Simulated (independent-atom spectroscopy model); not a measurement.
Model calculation of the refractive index n = 1 − δ + i β from Henke atomic scattering factors, independent atoms; the tables cover 30 eV to 30 keV.

The intended calculation: Rb₂ScCuCl₆, density 3.115 g/cm³, photon energy 1486.7 eV.

**Question.** The run returned δ = 2.382e-01 and β = 3.405e-02. What was wrong with the input?

**Answer.** The density was typed in kg/m³, 1000 times too large, and δ and β scale with it. The sound input gives δ = 2.382e-04 and β = 3.405e-05. The typed input was:

```yaml
formula: Rb2ScCuCl6
density: 3115   # g/cm3
photon_energy: 1486.7   # eV
```
